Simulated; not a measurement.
GdGa2:
```yaml
crystal:
  lattice:
    - [4.19654, 0.00000, 0.00000]
    - [-2.09827, 3.63431, 0.00000]
    - [0.00000, 0.00000, 4.18407]
  atoms:
    - { symbol: Gd, position: [0.00000, 0.00000, 0.00000], spin: 7.4 }
    - { symbol: Ga, position: [0.33333, 0.66667, 0.50000], spin: 0.0 }
    - { symbol: Ga, position: [0.66667, 0.33333, 0.50000], spin: 0.0 }
```

Relaxed with r²SCAN.

Q: Map the electron localisation function on the plane through (0.000, 0.000, 0.000) spanned by u = [0, 0, 1] and v = [1, -1, 0] in lattice vectors, from the unnamed program at the r²SCAN level (PAW).

A: x is the fraction of u, y of v (the angle between them is 90°; rows are the nearest grid lines); atoms in the plane: Gd at (0.00, 0.00), Ga at (0.50, 0.33), Ga at (0.50, 0.67).
```
y \ x   0.000  0.0952  0.190  0.286  0.381  0.476  0.524  0.619  0.714  0.810  0.905   1.00
------  -----  ------  -----  -----  -----  -----  -----  -----  -----  -----  -----  -----
1.00    0.092   0.746  0.779  0.200  0.052  0.117  0.117  0.052  0.200  0.779  0.746  0.092
0.917   0.843   0.821  0.547  0.088  0.123  0.239  0.239  0.123  0.088  0.547  0.821  0.843
0.833   0.191   0.129  0.103  0.284  0.408  0.379  0.379  0.408  0.284  0.103  0.129  0.191
0.778   0.085   0.145  0.373  0.415  0.293  0.267  0.267  0.293  0.415  0.373  0.145  0.085
0.694   0.338   0.449  0.501  0.288  0.105  0.012  0.012  0.105  0.288  0.501  0.449  0.338
0.611   0.309   0.425  0.516  0.304  0.176  0.045  0.045  0.176  0.304  0.516  0.425  0.309
0.528   0.196   0.316  0.521  0.577  0.466  0.399  0.399  0.466  0.577  0.521  0.316  0.196
0.472   0.196   0.316  0.521  0.577  0.466  0.399  0.399  0.466  0.577  0.521  0.316  0.196
0.389   0.309   0.425  0.516  0.304  0.176  0.045  0.045  0.176  0.304  0.516  0.425  0.309
0.306   0.338   0.449  0.501  0.288  0.105  0.012  0.012  0.105  0.288  0.501  0.449  0.338
0.222   0.085   0.145  0.373  0.415  0.293  0.267  0.267  0.293  0.415  0.373  0.145  0.085
0.167   0.191   0.129  0.103  0.284  0.408  0.379  0.379  0.408  0.284  0.103  0.129  0.191
0.0833  0.843   0.821  0.547  0.088  0.123  0.239  0.239  0.123  0.088  0.547  0.821  0.843
0.000   0.092   0.746  0.779  0.200  0.052  0.117  0.117  0.052  0.200  0.779  0.746  0.092
```

The density is the valence pseudo-density with augmentation charge, so density and ELF within about 1 Å of a nucleus are not all-electron values.

Space group P6/mmm. The workflow started from an entry of the Crystallography Open Database (COD). Its standing as an ambient phase is unchecked. The cell was relaxed with r²SCAN under the symmetry of its start; whether a distortion lowers the energy is not shown. Spin order of the final state: ferromagnetic, the only order run, not a proven ground state. The cell computed holds one magnetic atom, so no antiferromagnetic order was within reach. The 4f shell is in the valence, and the state reached may lie above the lowest one. Other orbital occupations within this spin state were not tried. No Hubbard U is applied. Spin–orbit coupling is left out wherever it is not named.

Potentials: the later of the program's two PAW sets.
